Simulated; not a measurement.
**Notes on MgCu₃O₄**

```
CELL_PARAMETERS angstrom
2.98242 0.00000 0.00000
1.49121 -6.07123 0.00000
0.00000 0.00000 -9.99124
ATOMIC_POSITIONS crystal
Mg 0.50000 0.00000 0.00000
Mg 0.50000 0.00000 0.50000
O 0.15600 0.68800 0.89100
O 0.84400 0.31200 0.39100
O 0.84400 0.31200 0.10900
O 0.15600 0.68800 0.60900
O 0.37700 0.24600 0.75000
O 0.62300 0.75400 0.25000
Cu 0.01490 0.97020 0.75000
Cu 0.98510 0.02980 0.25000
O 0.65500 0.69000 0.75000
O 0.34500 0.31000 0.25000
Cu 0.20020 0.59960 0.39270
Cu 0.79980 0.40040 0.89270
Cu 0.79980 0.40040 0.60730
Cu 0.20020 0.59960 0.10730
```

The numbers come from plane-wave PAW DFT: PBE, no spin polarisation, 420 eV, 8×8×3 Γ-centred k points, fermi-dirac occupations (width 0.0876 eV). Nothing was relaxed.

Q: Is the cell too large or too small?

A: The pressure is -6.4 GPa (compression positive), so with the atoms held at these fractions the cell would first shrink; the forces are large, so a full relaxation may end otherwise. The principal stresses -18.8, -4.3, 3.9 GPa differ, so its shape would change too.

Q: What do density and ELF say about some of the short contacts?

A: O–O at 2.05 Å: least valence density 0.42 e/Å³ and ELF 0.17 there. O–Cu at 2.22 Å: least valence density 0.34 e/Å³ and ELF 0.12 there. Mg–O at 2.65 Å: least valence density 0.10 e/Å³ and ELF 0.07 there. Both are smooth PAW fields, read partly inside the augmentation spheres.

Q: Which atom feels the largest force, and which way?

A: The largest is on O4 (and as large on other atoms): 2.82 eV/Å, components (0.00, 0.65, -2.75). It makes 132° with the line to a nearest neighbour, O12 at 2.05 Å.

Q: What is the formation energy?

A: 0.08 eV an atom against the elements' usual phases (free molecules for gases, crystals otherwise, with no correction for O₂ or N₂), so at this geometry it isn't bound against them. Relaxing would lower it.

Q: Is there a gap?

A: It is a metal, with about 11 states/eV a cell as the mean within 0.25 eV of the Fermi level, mostly O p (55 %) and Cu d (38 %).

Origin: a known structure type with other elements, at an estimated volume, so it need not be a known compound. Caveats: many states at the Fermi level without spin polarisation, so a magnetic state may lie lower; atoms or cell far from equilibrium.

Time and hardware: the run behind this (16 atoms in its input) took 83 s on one thread (processor not recorded). The program was a development build.
